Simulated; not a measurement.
NbB (CsCl type), relaxed and computed with several functionals (plane waves, PAW).

```csv
functional,a (Å),ΔH_f (eV/atom),B₀ by P(V) fit (GPa)
r²SCAN,2.876,0.19,224
PBE,?,?,?
PBEsol,2.855,0.14,234
```

### Question
Complete the blanks.

### Answer

- PBE, a (Å): 2.879
- PBE, ΔH_f (eV/atom): 0.18
- PBE, B₀ by P(V) fit (GPa): 220

Constructed cells (a structure type filled with these elements, in neither database checked): NbB, CsCl type. Unstable at this level: NbB, CsCl type with r²SCAN; NbB, CsCl type with PBEsol. All cells were relaxed under the symmetry of their starts (and spin orders); stability against distortions was not tested throughout. Rows with no word on spin ran without spin polarisation. Scalar-relativistic: spin–orbit coupling is off unless named, which matters more the heavier the elements.

Potentials: the earlier of the program's two PAW sets. The files were generated under PBE; for other functionals the program regenerates the frozen cores, and for LDA and PBEsol the local potential too.

The program is a plane-wave DFT code.

Formation energies count from the lowest solids of the elements computed at the same level, not from gases.
